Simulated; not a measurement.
Zr$_{3}$N$_{4}$ (space group R-3m)

```
CELL_PARAMETERS angstrom
      1.70826     0.98626     8.33529
     -1.70826     0.98626     8.33529
      0.00000    -1.97252     8.33529
ATOMIC_POSITIONS crystal
  Zr 0.22234 0.22234 0.22234
  Zr 0.77766 0.77766 0.77766
  Zr 0.00000 0.00000 0.00000
  N  0.62160 0.62160 0.62160
  N  0.37840 0.37840 0.37840
  N  0.86778 0.86778 0.86778
  N  0.13222 0.13222 0.13222
```

The slice is a (0001) plane (indices of the conventional cell) through the point (0.222, 0.222, 0.222) (fractional), spanned by u = [1 0 -1] and v = [-1 2 -1] in vectors of this cell: u (3.42 Å) and v (5.92 Å, at 90° to u). It covers one period; positions are fractions (u, v).

Method: PBEsol (plane waves to 420 eV, PAW, scalar-relativistic). k mesh 11×11×11. Near the nuclei the fields are pseudised (PAW); where an atom keeps semicore shells as valence, they peak there. This structure of Zr3N4 comes from the Materials Project and wasn't matched to a measured cell, so whether it has been observed is unchecked; the measured ambient cells at hand have space group No. 220. Zr3N4 is run without spin polarisation. Zr3N4 was relaxed with its symmetry unable to fall.

Question: Sketch the electrostatic potential energy of an electron, from the cell's mean on this plane as a map.

Answer: 
```
v \ u  0.00  0.11  0.22  0.33  0.44  0.56  0.67  0.78  0.89
-----  ----  ----  ----  ----  ----  ----  ----  ----  ----
0.88      x     x  <3.0     x     x     x     x  <3.0     x
0.75    8.8   9.4  10.1   8.7     x     x   8.7  10.1   9.4
0.62   10.8   9.2   3.7  <3.0     x     x  <3.0   3.7   9.2
0.50   10.1   7.0  <3.0     x     x     x     x  <3.0   7.0
0.38      x     x   3.4  <3.0     x     x  <3.0   3.4     x
0.25      x     x   9.8   9.9   9.0   9.0   9.9   9.8     x
0.12      x     x  <3.0   7.1  10.4  10.4   7.1  <3.0     x
0.00      x     x     x  <3.0   9.4   9.4  <3.0     x     x
```

Values: electrostatic potential energy of an electron, from the cell's mean, in eV. Points within 0.9 Å of a nucleus are blanked (x), as the pseudised field means little there. Values under 3 eV are set to 3. The zero, the cell's mean, hangs on the PAW cores.
